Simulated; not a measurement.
**Heat capacity per volume for small, fast devices**

A short materials screen. The energy that a pulse needs to warm a small volume, and the thermal time constant, scale with heat capacity per volume.

The reference row is sapphire. A cube of 10 nm edge is warmed by 50 K from 300 K, with the heat capacity held at its 300 K value. All rows have a gap.

Data:

Where the numbers come from: C_V, highest phonon, zero-point energy, vibrational entropy: LDA, harmonic phonons over the whole zone; volume per atom: LDA, relaxed cell.

The figures follow from the printed values by these rules: share of the Dulong–Petit value = C_V/24.94; C per volume = C_V/(0.6022 V); energy = C per volume × edge³ × ΔT, with 1 nm³ = 10⁻²¹ cm³.

| crystal | C_V at 300 K (J/(K·mol of atoms)) | V (Å³/atom) | highest phonon (cm⁻¹) | zero-point energy (meV/atom) | vibrational entropy at 300 K (J/(K·mol of atoms)) | share of 3R (%) | C per volume (J/(K·cm³)) | energy (fJ) |
|---|---|---|---|---|---|---|---|---|
| RbCl (rock salt) | 24.4 | 32.43 | 183 | 19 | 45.6 | 98 | 1.249 | 0.062 |
| ZnF2 (rutile) | 21.5 | 11.03 | 536 | 48 | 24.9 | 86 | 3.237 | 0.16 |
| KF (rock salt) | 23.3 | 17.20 | 339 | 33 | 31.4 | 93 | 2.250 | 0.11 |
| KMgF3 (cubic perovskite) | 21.3 | 11.94 | 595 | 50 | 24.0 | 85 | 2.962 | 0.15 |
| 6H-BeO | 12.4 | 6.65 | 1104 | 119 | 6.8 | 50 | 3.096 | 0.15 |
| sapphire (α-Al2O3), reference | 15.8 | 8.32 | 898 | 93 | 10.3 | 63 | 3.154 | 0.16 |
| PbF2 (fluorite) | 23.5 | 16.36 | 346 | 30 | 36.0 | 94 | 2.385 | 0.12 |

Started from generated or typed cells, with no claim that the phase is known: 6H-BeO. Runs started from generated or typed cells of the structure named: sapphire. Spin–orbit coupling is left out unless named.

Worked example:

Arithmetic for PbF2:

1. share of 3R: 100 × 23.5/24.94 = 94 %
2. heat capacity per volume: 23.5/(0.6022 × 16.36) = 2.385 J/(K·cm³)
3. energy: 2.385 × 10³ × 50 × 10⁻⁶ = 0.12 fJ

Result:

In order of heat capacity per volume, lowest first: RbCl (1.249 ± 0.067), KF (2.250 ± 0.12) ≈ PbF2 (2.385 ± 0.13), KMgF3 (2.962 ± 0.16) ≈ 6H-BeO (3.096 ± 0.17) ≈ sapphire (3.154 ± 0.17) ≈ ZnF2 (3.237 ± 0.17). The ± follows from allowances picked for this note (C_V 2 %, volume per atom 4 %, 3 % for the model), carried to first order and added in quadrature; ≈ joins neighbours closer than their two ± added in quadrature. On this figure 3 of 6 candidates do clearly better than the reference.

Share of 3R falls with zero-point energy in these rows (rank correlation −1.00 over 7 rows). The usual reason: stiff, high-frequency modes are frozen out at room temperature. Heat capacity per volume falls with volume per atom in these rows (rank correlation −0.86 over 7 rows). The usual reason: near the classical limit every atom holds 3k_B, so the number of atoms per volume decides.

Caveats:

Constant-volume harmonic values; C_P is higher, by little in stiff crystals and by several percent in soft ones. Where several phases of a formula are at hand, those over 0.1 eV/atom above the lowest were not drawn (by r²SCAN where it compared them, else by the largest value; a layered or molecular lowest phase counts only with a dispersion term); other phases could lie lower still. Rows are perfect crystals in the structures named, stable or not; films, defects and interfaces will differ. The rows are a sample and no shortlist: familiar crystals first, some related and some not, whatever their agreement with measurement; tables with many equal figures were not kept. Limits of the draw: crystals with a gap; no unfamiliar magnets, and cubic perovskites only if shown or known to be stable. As a rule kept out of such tables: 4f compounds, open-shell compounds run without a Hubbard term, cells found unstable in the tests at hand, cells close to a higher symmetry, and runs set to a pressure or over 12 % in volume from the crystal's fullest run.
